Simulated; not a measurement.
# Trajectory cell O32Mg30Cd2 of rocksalt MgO alloyed with CdO

Level of theory: DFT, PBEsol, PAW, plane waves.

Command:

```sh
dft run in.yaml --threads 2 --pin off --max-ram 30400MiB --runs-dir r --events-out ev --progress --plain --backend cuda --devices 0, --max-vram 18GiB
```

The input less its lattice and atoms:

```yaml
accuracy: low
crystal:
  symmetry: { detect: false }
kpoints:
  mp_grid: { grid: [1, 1, 1], shift: [0.25, 0.25, 0.25] }
hamiltonian:
  xc: pbesol
scf:
  occupations: { method: fermi_dirac, width: 0.1 }
md:
  ensemble: nvt_langevin
  timestep: 2.5
  n_steps: 240
  temperature: 300
  temperature_schedule: [{ n_steps: 120, end_temperature: 300 }, { n_steps: 120, end_temperature: 300 }]
  friction: 0.02
  initial_velocities: maxwell_boltzmann
  seed: 1
```

Start:

```xyz
64
Lattice="8.4944 0.0000 0.0000 0.0000 8.4944 0.0000 0.0000 0.0000 8.4944" Properties=species:S:1:pos:R:3 pbc="T T T"
O     2.0737    0.0359    0.0185
O     2.1198    8.4908    4.2484
O     2.1439    4.2200    0.0236
O     2.1184    4.2247    4.2426
O     6.3946    0.0002    8.4800
O     6.3737    0.0070    4.2161
O     6.3568    4.2258    8.4868
O     6.3679    4.2212    4.2674
O     8.4848    2.0796    8.4858
O     0.0191    2.1100    4.2719
O     8.4917    6.3789    8.4840
O     0.0129    6.3976    4.2202
O     4.2349    2.1231    0.0179
O     4.2588    2.1008    4.2220
O     4.2344    6.3548    0.0153
O     4.2527    6.3824    4.2391
O     8.4740    0.0420    2.0973
O     0.0192    0.0022    6.3839
O     0.0171    4.2401    2.1136
O     8.4877    4.2678    6.3887
O     4.2210    8.4927    2.1242
O     4.2539    0.0032    6.3591
O     4.2670    4.2810    2.1082
O     4.2640    4.3019    6.4002
O     2.1672    2.1379    2.1321
O     2.1066    2.1146    6.3865
O     2.1488    6.3785    2.1107
O     2.1386    6.3627    6.3250
O     6.3759    2.1129    2.0974
O     6.3438    2.1129    6.3611
O     6.3811    6.3528    2.1458
O     6.3928    6.3492    6.3603
Mg    8.4913    0.0091    0.0185
Mg    8.4891    8.4752    4.2408
Mg    8.4838    4.2724    0.0050
Mg    8.4706    4.2450    4.2108
Mg    4.2465    0.0128    8.4867
Mg    4.2622    0.0155    4.2296
Mg    4.2479    4.2446    8.4843
Mg    4.2452    4.2139    4.2507
Mg    2.1279    2.1419    0.0152
Mg    2.0967    2.1241    4.2356
Mg    2.1355    6.3948    8.4893
Mg    2.1061    6.3488    4.2489
Mg    6.3924    2.0810    8.4828
Mg    6.3756    2.1248    4.2482
Mg    6.4055    6.3605    0.0250
Mg    6.3481    6.3158    4.2391
Mg    2.1418    0.0508    2.1682
Mg    2.1114    0.0312    6.3751
Mg    2.1249    4.2130    2.1120
Mg    2.1442    4.2136    6.3599
Mg    6.3636    8.4824    2.1247
Mg    6.3841    8.4913    6.3643
Mg    6.3595    4.2538    2.0867
Mg    6.3883    4.2137    6.3561
Mg    0.0206    2.1061    2.1205
Mg    8.4738    2.1421    6.3354
Mg    8.4859    6.4064    6.3780
Mg    4.2259    2.0847    6.3979
Mg    4.2523    6.3698    2.1135
Mg    4.2669    6.3996    6.3851
Cd    0.0041    6.3717    2.0963
Cd    4.2206    2.1270    2.1484
```

Some of the steps:

```csv
step,"free energy without the kinetic part, less step 0 (eV)",temperature (K),largest force component (eV/Å)
0,0.000,295,3.35
5,-0.552,297,1.37
10,0.709,175,2.21
15,-0.129,289,1.46
20,0.342,247,2.07
25,0.349,249,1.80
30,0.137,261,1.74
35,0.257,265,1.35
40,0.500,231,1.46
45,0.290,291,1.47
50,0.072,309,1.32
55,0.559,252,2.01
60,0.426,240,1.58
65,0.074,315,1.34
70,0.420,273,1.74
75,0.394,274,1.44
80,0.125,285,1.56
85,0.328,241,2.02
90,0.274,254,1.55
95,0.280,269,1.40
100,0.282,288,1.49
105,0.445,324,1.78
110,0.750,259,1.96
115,0.578,296,1.59
120,0.472,340,2.41
125,0.781,322,1.80
130,0.833,286,1.93
135,0.762,304,2.02
140,0.897,311,1.96
145,0.783,313,1.55
150,0.592,287,2.18
155,0.284,323,1.90
160,0.091,303,1.34
165,0.415,303,1.76
170,0.684,251,1.37
175,0.578,267,1.26
180,0.633,262,1.82
185,0.143,351,1.46
190,0.513,275,2.03
195,0.511,303,1.42
200,0.448,276,1.91
205,0.575,295,1.81
210,0.518,291,1.41
215,0.779,276,1.55
220,0.557,328,1.46
225,0.784,309,2.17
230,0.696,341,1.56
235,0.792,347,1.62
240,0.696,315,1.78
```

Structure at step 120 of the program's count:

```xyz
64
Lattice="8.4944 0.0000 0.0000 0.0000 8.4944 0.0000 0.0000 0.0000 8.4944" Properties=species:S:1:pos:R:3 pbc="T T T"
O     2.1187    8.4299    8.3707
O     2.1134    8.3943    4.2230
O     2.0230    4.2713    0.0326
O     2.0392    4.3278    4.3081
O     6.3628    8.4941    0.0121
O     6.2563    8.4887    4.2678
O     6.3654    4.1766    8.4936
O     6.3643    4.1292    4.1628
O     0.1117    2.0760    8.4644
O     0.0048    2.0735    4.3020
O     8.4361    6.4064    8.3256
O     0.0054    6.3750    4.3193
O     4.2079    1.9802    8.3521
O     4.2697    2.1485    4.2284
O     4.2123    6.3115    8.4206
O     4.1784    6.2332    4.1936
O     0.0107    0.0958    2.2213
O     8.4938    0.0684    6.3683
O     8.4680    4.2402    2.1168
O     8.4428    4.2351    6.4232
O     4.2340    8.3290    2.1509
O     4.2240    8.4901    6.3246
O     4.2807    4.2733    2.0768
O     4.2875    4.2823    6.3295
O     1.9921    2.0525    2.0983
O     2.1891    2.1568    6.3343
O     2.1554    6.3266    1.9360
O     2.0746    6.3780    6.3501
O     6.4747    2.0696    2.1607
O     6.3478    2.1143    6.3441
O     6.3010    6.3291    2.1103
O     6.4066    6.3637    6.2861
Mg    0.0121    0.0051    0.0135
Mg    0.0689    8.4845    4.2580
Mg    8.4670    4.1434    8.4752
Mg    8.4715    4.0813    4.3444
Mg    4.2698    8.3871    8.4555
Mg    4.2369    0.0017    4.1513
Mg    4.2271    4.2397    8.3761
Mg    4.2612    4.2865    4.2219
Mg    2.1531    2.1615    8.4499
Mg    2.1054    2.2088    4.1250
Mg    2.0957    6.4074    8.4094
Mg    2.0545    6.3329    4.2385
Mg    6.4080    2.0615    8.4523
Mg    6.3706    2.0603    4.2912
Mg    6.3756    6.4385    8.4549
Mg    6.3472    6.2808    4.2305
Mg    2.1206    8.3629    2.1649
Mg    2.1735    0.0110    6.3292
Mg    2.0139    4.2540    2.0048
Mg    2.1282    4.1881    6.4172
Mg    6.3096    8.4626    2.1293
Mg    6.3635    8.4583    6.3561
Mg    6.4091    4.1034    2.1255
Mg    6.3826    4.3063    6.4124
Mg    0.0004    2.0399    2.1076
Mg    0.0682    2.0485    6.3118
Mg    0.0187    6.3662    6.4234
Mg    4.1563    2.0969    6.3171
Mg    4.1994    6.2439    2.0790
Mg    4.1782    6.3854    6.3024
Cd    8.4683    6.3366    2.0416
Cd    4.2876    2.1233    2.0280
```

End:

```xyz
64
Lattice="8.4944 0.0000 0.0000 0.0000 8.4944 0.0000 0.0000 0.0000 8.4944" Properties=species:S:1:pos:R:3 pbc="T T T"
O     2.0193    0.1723    0.0653
O     2.0839    0.1682    4.2963
O     2.0237    4.3994    0.1237
O     2.0412    4.3618    4.1883
O     6.3632    0.1636    0.0806
O     6.2791    0.1006    4.3089
O     6.1659    4.2481    0.1161
O     6.3132    4.4049    4.2794
O     8.4090    2.2723    8.4891
O     8.3733    2.2798    4.2615
O     8.3630    6.4772    8.3940
O     8.4151    6.5873    4.4012
O     4.0921    2.2701    8.3639
O     4.1470    2.2172    4.3093
O     4.1640    6.4695    8.4518
O     4.2117    6.4636    4.3565
O     0.0494    0.1648    2.1963
O     8.4070    0.1825    6.3613
O     8.3773    4.2850    2.1031
O     8.3615    4.2464    6.4300
O     4.0494    8.4872    2.0935
O     4.1322    0.1573    6.3818
O     4.1712    4.4182    2.1225
O     4.1526    4.4369    6.3262
O     1.8498    2.2685    2.1175
O     1.9346    2.2150    6.3593
O     2.2299    6.4237    2.1650
O     2.0261    6.4955    6.3750
O     6.4169    2.2159    2.1625
O     6.3793    2.2409    6.3052
O     6.2010    6.4990    2.1517
O     6.3715    6.5008    6.4452
Mg    8.4088    0.1476    8.4735
Mg    8.4198    0.1879    4.3247
Mg    8.4353    4.3003    0.0723
Mg    8.4088    4.3249    4.2713
Mg    4.1036    0.1633    0.1399
Mg    4.2782    0.1242    4.3048
Mg    4.1222    4.4253    0.1629
Mg    4.2131    4.4589    4.3463
Mg    1.9917    2.3108    0.0647
Mg    2.0064    2.2471    4.2980
Mg    1.9950    6.4341    0.1203
Mg    2.0228    6.4951    4.2385
Mg    6.3062    2.1874    8.4314
Mg    6.3345    2.2254    4.3232
Mg    6.2392    6.4958    0.0168
Mg    6.2950    6.4920    4.3876
Mg    1.9968    0.0580    2.2081
Mg    2.0034    0.1413    6.4646
Mg    1.9822    4.3858    2.2316
Mg    2.1601    4.4037    6.4151
Mg    6.3336    0.0787    2.0631
Mg    6.2417    0.1211    6.3701
Mg    6.1928    4.2801    2.1517
Mg    6.1626    4.3627    6.4169
Mg    8.3864    2.2726    2.0868
Mg    8.3255    2.3149    6.4101
Mg    8.3669    6.4448    6.3879
Mg    4.0908    2.2320    6.3852
Mg    4.2318    6.4765    2.2059
Mg    4.0310    6.4489    6.4189
Cd    8.4130    6.4627    2.1387
Cd    4.2546    2.1752    2.1190
```

The run ended as planned.

Time: 4.2 min of wall time on one NVIDIA H100 with 2 processor threads, on a host shared with other runs; peak host memory 1.3 GiB.
